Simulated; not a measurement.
Here is the system:

TiAl:
```
TiAl
1.0
    2.79454     0.00000     0.00000
    0.00000     2.79454     0.00000
    0.00000     0.00000     4.03889
Ti Al
1 1
Direct
  0.50000   0.50000   0.50000
  0.00000   0.00000   0.00000
```

This is the PBEsol-relaxed structure.

### Question
All from PBEsol (plane waves, PAW), unless another level is named. Estimate the formation energy from the elements (no fitted shifts).

### Answer
-0.40 eV/atom.

### Question
Give the density of states at the Fermi level.

### Answer
0.89 states/eV per atom (mean over ±0.08 eV).

Space group P4/mmm (L1₀ or tetragonal B2). The PBEsol relaxation kept the symmetry of its start. No spin polarisation was allowed. The references are the lowest solids computed at this level, not always the standard phases.

Potentials: the earlier of the program's two PAW sets. The files were generated under PBE; for other functionals the program regenerates the frozen cores, and for LDA and PBEsol the local potential too.
